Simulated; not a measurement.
**Question.** HfSiO4 in space group I4_1/amd (No. 141; Hf on 4a, Si on 4b, O on 16h) is relaxed with r²SCAN (plane waves, PAW). What lattice parameters of the conventional cell result?

**Answer.** a = 6.582 Å, c = 5.972 Å.

**Question.** Give the free coordinates with the occupied sites.

**Answer.** In one choice of origin and axes:

| atom | site | symmetry | x | y | z |
|---|---|---|---|---|---|
| Hf | 4a | -4m2 | 0.0000 | 0.0000 | 0.0000 |
| Si | 4b | -4m2 | 0.0000 | 0.0000 | 0.5000 |
| O | 16h | .m. | 0.3154 | 0.0000 | 0.0699 |

**Question.** Is it a metal or does it have a gap at this level?

**Answer.** A gap of 6.00 eV, indirect.

The r²SCAN relaxation kept the symmetry of its start. No spin polarisation was allowed. Spin–orbit coupling is left out wherever it is not named.

Potentials: the earlier of the program's two PAW sets. The files were generated under PBE; for other functionals the program regenerates the frozen cores, and for LDA and PBEsol the local potential too.
